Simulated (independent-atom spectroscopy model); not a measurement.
# X-ray reflectivity of SiO₂ / In₂O₃ / Co / Sc / GaAs

Model calculation of the specular X-ray reflectivity by Parratt recursion with Névot-Croce roughness and Henke factors; no beam divergence or background; θ is the grazing angle of incidence, not 2θ. Photon energy 6930.3 eV; layers from the top.

```
layer  density (g/cm³)  thickness (nm)  roughness of its top (nm)
 SiO₂             2.11            24.6                       0.75
In₂O₃             6.74              12                       0.25
   Co              8.3            8.12                       0.87
   Sc             2.59            2.03                       0.39
 GaAs             5.32       substrate                       0.19
```

(θ (°), log₁₀ R): (0.070, 0.00), (0.090, -0.01), (0.110, -0.01), (0.130, -0.01), (0.150, -0.01), (0.170, -0.01), (0.190, -0.02), (0.210, -0.02), (0.230, -0.03), (0.250, -0.05), (0.270, -0.11), (0.290, -0.28), (0.310, -0.25), (0.330, -0.16), (0.350, -0.16), (0.370, -0.21), (0.390, -0.35), (0.410, -0.53), (0.430, -0.66), (0.450, -0.82), (0.470, -1.26), (0.490, -1.89), (0.510, -1.31), (0.530, -1.10), (0.550, -1.13), (0.570, -1.28), (0.590, -1.38), (0.610, -1.42), (0.630, -1.56), (0.650, -1.94), (0.670, -2.95), (0.690, -2.64), (0.710, -2.05), (0.730, -1.92), (0.750, -1.99), (0.770, -2.12), (0.790, -2.15), (0.810, -2.14), (0.830, -2.26), (0.850, -2.62), (0.870, -3.57), (0.890, -3.12), (0.910, -2.56), (0.930, -2.38), (0.950, -2.37), (0.970, -2.41), (0.990, -2.40), (1.010, -2.35), (1.030, -2.38), (1.050, -2.55), (1.070, -2.96), (1.090, -3.93), (1.110, -3.60), (1.130, -3.05), (1.150, -2.88), (1.170, -2.85), (1.190, -2.82), (1.210, -2.74), (1.230, -2.68), (1.250, -2.71)

The reflectivity stays below one half from 0.39° on. Away from its ends the grid shows 6 minima deeper than 0.02 in log₁₀ R, and log₁₀ R is -2.7 at 1.25°.
